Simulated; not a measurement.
Phonons of a relaxed structure of Ag by density-functional perturbation theory (low response-accuracy setting, no LO–TO term) at Γ and zone-boundary points with q components 0 or ½ of the primitive reciprocal vectors. Level of theory: PBE (plane waves to 420 eV, PAW, scalar-relativistic). Γ-centred k-mesh 20×20×20, Fermi–Dirac smearing 0.05 eV. The values are rounded to 5 cm⁻¹; their convergence with mesh and smearing was not tested here.

```xyz
1
Lattice="0.0000 2.0746 2.0746 2.0746 0.0000 2.0746 2.0746 2.0746 0.0000" Properties=species:S:1:pos:R:3 pbc="T T T"
Ag     0.0000     0.0000     0.0000
```

Space group Fm-3m (No. 225), fcc (Cu type).

```
q            wavenumbers (cm⁻¹; i marks imaginary)
-----------  -------------------------------------
Γ                                           0 (×3)
L (½, 0, 0)                           70 (×2), 160
X (½, ½, 0)                          105 (×2), 155
```

No instability shows at these points (nothing beyond 15i cm⁻¹, the threshold used here). Other wavevectors were not sampled, so this does not prove stability.

No spin polarisation in the result.
